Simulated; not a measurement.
## Two states of MnS

```
CELL_PARAMETERS angstrom
0.00000 2.79695 2.79695
2.79695 0.00000 2.79695
2.79695 2.79695 0.00000
ATOMIC_POSITIONS crystal
Mn 0.00000 0.00000 0.00000
S 0.25000 0.25000 0.25000
```

Method: r2SCAN; PAW, plane waves to 500 eV, 7×7×7 Γ-centred mesh, fermi-dirac occupations (width 0.1 eV), atoms fixed.

State A: Mn1 up (collinear spin). State B: no moments (no spin polarisation).

**Question.** Compare the two self-consistent states.

**Answer.** State A is lower by 1461.7 meV an atom at zero smearing; in free energy at this smearing B lies +1445.4 meV an atom from A.

```json
{"state": "A", "free energy (meV/atom)": "0.0", "largest moment in a small sphere (μB)": "4.30", "net moment (μB/cell)": "5.00", "gap on mesh (eV)": "0.60", "pressure (GPa)": "2.0", "largest force (eV/Å)": "0.00"}
{"state": "B", "free energy (meV/atom)": "1445.4", "largest moment in a small sphere (μB)": "0.00", "net moment (μB/cell)": "0.00", "gap on mesh (eV)": "metal", "pressure (GPa)": "-21.6", "largest force (eV/Å)": "0.00"}
```

Origin: a known structure type with other elements, at an estimated volume, so it need not be a known compound. Caveats: odd electron count without spin polarisation, so a magnetic state may lie lower; atoms or cell far from equilibrium.

Time and hardware: of two timed runs behind this (inputs of 2 atoms), the shorter took 15 s of wall time and the longer 28 s, on one thread (processor not recorded). The program was a development build.
